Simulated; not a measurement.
Input file for the unnamed code:

Unnamed-code input:
```yaml
crystal:
  lattice:
    - [1.383101759, 0.7985341728, 4.5410510619]
    - [-1.383101759, 0.7985341728, 4.5410510619]
    - [0.0, -1.5970683457, 4.5410510619]
  atoms:
    - { symbol: Pd, position: [0.0, 0.0, 0.0] }
    - { symbol: Pt, position: [0.5, 0.5, 0.5] }
kpoints:
  mp_grid: { grid: [17, 17, 17] }
hamiltonian:
  xc: r2scan
  pseudopotentials: { kind: paw }
scf:
  occupations: { method: gaussian, width: 0.1 }
relax:
  f_tol: 0.01
  max_steps: 60
  cell: { stress_tol: 0.015 }
output: { eigenvalues: true }
```

Output (shortened):

```
Relaxation: its limit of steps is 60 (relax.max_steps)
basis.fft_grid_basis auto: the FFT boxes are laid along the combinations [[1, 0, -1], [0, 1, -1], [0, 0, 1]] of the cell's own vectors, 2.766, 2.766 and 4.814 …
Pseudopotentials: kind: paw
Pseudopotential: Pd, paw, valence charge 18
Pseudopotential: Pt, paw, valence charge 18
Functional definition: r2SCAN
Crystal: 2 atoms, lattice volume = 30.092 Å³
Basis set: ecut = 500 eV, 761 PW (Γ), FFT grids on a1−a3, a2−a3, a3, exchange–correlation on 96×96×144 points (64 copies of the dense FFT grid, shifted against one another)
Bands: 22, of which v1, the nominal top of the filled ones, is band 18 counted from 1 (17 counted from 0)
Symmetry: 12 space group operations
Space group: R-3m (ITA 166), of the structure as read, at distance tolerance 3.1e-5 Å
k-points: 489 of 4913
PAW frozen core: Pd, regenerated for the run's functional
PAW frozen core: Pt, regenerated for the run's functional
Initial wavefunctions: pseudopotential atomic-orbital guess
Eigensolver: davidson
Functional: x = r2scan, c = r2scan; τ floored in thin density (d = 2e-4 eV/Å³)
all-band conjugate gradients solve this SCF's bands
SCF 1 converged in 8 iterations: F = -19522.627110 eV  dr2 = 2.68e-8
relax step   1: F+E_penalty+E_count = -19522.62710987 eV  Δ(F+E_penalty+E_count) = +0.000e0 eV  max|allowed force component| = 0.0 eV/Å  Δτ_max = 0.0000 Å  P = +0.091 GPa  Ω = 30.092 Å³  (8 SCF iters, dr2 threshold 1.00e-7 eV, accepted)
density extrapolation: transplant  |δρ|_rms = 5.606e-2 e/Å³  SAD shift = 3.320e-3 e/Å³
Crystal: 2 atoms, lattice volume = 30.121 Å³
Initial density: handed on by an earlier stage of this run
Initial wavefunctions: those handed on with the density
SCF 2 converged in 5 iterations: F = -19522.627126 eV  dr2 = 4.88e-8
relax step   2: F+E_penalty+E_count = -19522.62712636 eV  Δ(F+E_penalty+E_count) = -1.648e-5 eV  max|allowed force component| = 0.0 eV/Å  Δτ_max = 0.0000 Å  P = -0.119 GPa  Ω = 30.121 Å³  energy of the carried Pulay correction = -3.252e-5 eV  (5 SCF iters, …
density extrapolation: transplant  |δρ|_rms = 5.602e-2 e/Å³  SAD shift = 3.130e-3 e/Å³
Crystal: 2 atoms, lattice volume = 30.076 Å³
Basis set: ecut = 500 eV, 749 PW (Γ), FFT grids on a1−a3, a2−a3, a3, exchange–correlation on 96×96×144 points (64 copies of the dense FFT grid, shifted against one another)
SCF 3 converged in 5 iterations: F = -19522.627151 eV  dr2 = 2.49e-8
relax step   3: F+E_penalty+E_count = -19522.62715108 eV  Δ(F+E_penalty+E_count) = -2.472e-5 eV  max|allowed force component| = 0.0 eV/Å  Δτ_max = 0.0000 Å  P = +0.232 GPa  Ω = 30.076 Å³  energy of the carried Pulay correction = +1.713e-5 eV  (5 SCF iters, …
density extrapolation: transplant  |δρ|_rms = 5.608e-2 e/Å³  SAD shift = 2.198e-3 e/Å³
Crystal: 2 atoms, lattice volume = 30.106 Å³
SCF 4 converged in 9 iterations: F = -19522.627150 eV  dr2 = 5.98e-13
relax step   4: F+E_penalty+E_count = -19522.62715003 eV  Δ(F+E_penalty+E_count) = -2.368e-5 eV  max|allowed force component| = 0.0 eV/Å  Δτ_max = 0.0000 Å  P = -0.001 GPa  Ω = 30.106 Å³  energy of the carried Pulay correction = -1.552e-5 eV  (9 SCF iters, accepted)
Crystal: 2 atoms, lattice volume = 30.106 Å³
Initial wavefunctions: pseudopotential atomic-orbital guess (no wavefunctions were taken with the density)
SCF 5 converged in 6 iterations: F = -19522.627166 eV  dr2 = 7.69e-14
relax step   5: F+E_penalty+E_count = -19522.62716628 eV  Δ(F+E_penalty+E_count) = -1.625e-5 eV  max|allowed force component| = 0.0 eV/Å  Δτ_max = 0.0000 Å  P =  0.000 GPa  Ω = 30.106 Å³  stress off target by 1.81e-3 GPa  SCF on the basis re-selected at this …
SCF converged after 6 iterations
Free energy (F): -19522.627166 eV
Harris-Foulkes:  -19522.627166 eV  (|F-HF|=3.64e-12)
Internal energy: -19522.608894 eV  (E = F + TS)
E sigma→0 (E₀):  -19522.618030 eV
Entropy (-TS):   -0.018272 eV (-9.136 meV/atom)
Fermi energy:    21.082714 eV
--- Per-component energies (eV) ---
  E_band       = -309.441263
  E_kinetic    = 1152.946087
  E_local      = -3244.068049  (includes V_loc(G=0)·N_el)
  E_nonlocal   = 419.724075
  E_hartree    = 1269.470859
  E_xc         = -410.537266
  E_vxc        = -570.153024  (∫ρ·V_xc dr)
  E_paw        = -13251.975088  (= ΣΔE_a)
  E_vpaw       = -645.476675  (= ΣTr[D̂ρ^β])
  E_aug_tail   = 0.000248  (compensation charges beyond the density's cutoff)
  E_vtau       = 38.644348  (kinetic-family band-sum trace: ∫τ·v_τ [+ j·A + Jᵃ·Aᵃ] dr)
  E_ewald      = -5457.486181
  E_core_change = -0.683581  (= ΣΔE_core)
  E_smearing   = -0.018272  (= −TS)
  E_closure    = 0.000000  (closes the sum)
  Σ components = -19522.627166   (vs F -19522.627166, Δ=0.00e0)
--- Forces (eV/Å), atoms counted from 1 ---
  atom   1  Pd     0.00000000     0.00000000     0.00000000
  atom   2  Pt     0.00000000     0.00000000     0.00000000
  max |Σ_I F_I| component: 0.0 eV/Å
--- Stress (GPa, compression-positive) ---
       -0.001081       0.000000       0.000000
        0.000000      -0.001081       0.000000
        0.000000       0.000000       0.001808
  P = ⅓ Tr σ = -0.0001 GPa (-0.001 kbar)
  The stress holds the Pulay correction. Without it, at fixed plane waves, as pw.x and ABINIT print it: P = -0.1787 GPa
  The stress includes an estimate of the error left by incomplete SCF convergence (largest component 0.0000 GPa).
--- Band table (eV; the first three rows and the last of 489) ---
  k-point 0: bands = ["-79.2897", "-65.4076", "-32.8619", "-32.7362", "-32.7362", "-30.3487", "-30.1154", "-30.1154", "12.0141", "14.9154", "17.4381", "17.4381", "17.7618", "17.9898", "17.9898", "19.6106", "19.6106", "21.0791", "21.0791", "21.5922", "27.9960", "36.9342"]
  k-point 1: bands = ["-79.2888", "-65.4064", "-32.8596", "-32.7500", "-32.7396", "-30.3480", "-30.1262", "-30.1180", "12.1478", "15.0107", "17.3644", "17.5250", "17.8040", "17.9288", "18.0445", "19.5466", "19.6248", "20.2596", "21.0411", "22.5156", "28.0039", "37.1259"]
  k-point 2: bands = ["-79.2863", "-65.4029", "-32.8529", "-32.7894", "-32.7492", "-30.3462", "-30.1571", "-30.1256", "12.5371", "15.2810", "17.1660", "17.7076", "17.7732", "17.9783", "18.2013", "19.3590", "19.3822", "19.6765", "20.9334", "23.6952", "28.0659", "37.5260"]
  k-point 488: bands = ["-79.2888", "-65.4065", "-32.8425", "-32.7499", "-32.7393", "-30.3697", "-30.1264", "-30.1185", "13.1749", "15.5455", "17.2277", "17.4884", "17.8171", "17.8700", "18.3776", "18.4629", "19.5655", "19.6395", "20.0602", "20.2370", "35.1551", "36.1458"]
  band table: 22 of 22 bands, residual norms ≤ 1.0e-3 eV
--- Relaxed structure (4 steps of the walk, 3 accepted, 1 SCFs on fresh bases) ---
  F+E_penalty+E_count = -19522.62716628 eV   max|allowed force component| = 0.0 eV/Å   (the final SCF, on the basis selected at the relaxed cell)
to start a new deck from the relaxed geometry:
  cell:  # Å, volume = 30.1059 Å³
    - [1.3822683865744787, 0.7980530250643906, 4.548578315826164]
    - [-1.3822683865744787, 0.7980530250643906, 4.548578315826164]
    - [0.0, -1.5961060501788646, 4.548578315817377]
  atoms:
    - { symbol: Pd, position: [0.0, 0.0, 0.0] }
    - { symbol: Pt, position: [0.49999999999999994, 0.49999999999999994, 0.5000000000000001] }
```

Cost: about 2.1 core-minutes (a rough figure) on shared cores.

The first step of the workflow began from a Materials Project structure, measured or hypothetical; the Crystallography Open Database copy checked does not list it. With Pd and Pt taken as one species the cell has the higher symmetry Fm-3m, so it may be an ordered model of a mixed-site phase. Its standing as an ambient phase is unchecked. Symmetry was held in the r²SCAN relaxation; whether a distortion lowers the energy is not shown. No spin polarisation was allowed. Scalar-relativistic: spin–orbit coupling is off unless named, which matters more the heavier the elements.

Potentials: the later of the program's two PAW sets.

The unnamed code is a plane-wave DFT program.
